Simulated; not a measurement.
Q: Volume from PBE minus that from PBEsol (% of the latter), each on its own relaxed cell (plane waves, PAW; no spin–orbit coupling, no Hubbard U), over 59 phases of the class «carbides, borides and silicides»: what sign and size do you expect?

A: Median 2.9 %; eight in ten lie between 1.8 and 4.2 %, and 100 % are above zero.

Some cases that may be named, with their rank among the 59 from the lowest: CaB6, Pm-3m (Ca on 1a, B on 6f) 1.5 % (rank 3); BC5, I-4m2 (B on 2c, C on 4e, C on 2b, C on 4f) 1.5 % (rank 4); BPt, NiAs type 2.8 % (rank 27); HfC, rock salt 2.9 % (rank 30); SiNi3, Cu3Au type 4.0 % (rank 52). The highest of the 59, SiGe at 32.4 %, is no effect of the functional: its PBE cell (Si and Ge on 6c) and its PBEsol cell (Ge on 3a, Si on 3b) are different structures.

The phases are those computed here (of each formula those with measured values and the lowest at some level), not a balanced benchmark, and neither functional is the truth. Apart from SiGe, pairs that end in unlike spin orders or unlike minima (c/a over 6 % apart, 30 % for weakly bound crystals), magnets with 4f shells, solids of gases and phases set aside for tests are left out.

5 of the phases carry moments, in the orders computed and without U.

Typed or built starts, not in the databases checked: SiGe, R-3m (Si on 6c, Ge on 6c); SiGe, R-3m (Ge on 3a, Si on 3b). Standing as an ambient phase not checked: BC5, I-4m2 (B on 2c, C on 4e, C on 2b, C on 4f); BPt, NiAs type. Began spin-polarised and lost the moments: SiNi3, Cu3Au type with PBE. All cells were relaxed under the symmetry of their starts (and spin orders); stability against distortions was not tested throughout. Named crystals with no word on spin ran without spin polarisation. Scalar-relativistic: spin–orbit coupling is off unless named, which matters more the heavier the elements.

Potentials: the later of the program's two PAW sets.

The program is a plane-wave DFT code.
